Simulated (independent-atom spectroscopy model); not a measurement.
BaHo₂Te₄: ion backscattering

Material: BaHo₂Te₄, density 6.509 g/cm³ (from a DFT-relaxed cell). Simulated ion backscattering from a thin film (Rutherford cross sections with L'Ecuyer screening, mean atomic weights, no energy loss or resonances); ideal resolution, and atoms about as light as the ion give no peak.

Conditions: 2 MeV ⁴He ions, scattering angle 170°.

| energy (keV) | assignment | relative intensity | kinematic factor | cross section (b/sr) |
| --- | --- | --- | --- | --- |
| 1766 | Te | 100.0 | 0.8829 | 3.52 |
| 1781 | Ba | 29.0 | 0.8907 | 4.08 |
| 1816 | Ho | 82.7 | 0.9081 | 5.82 |
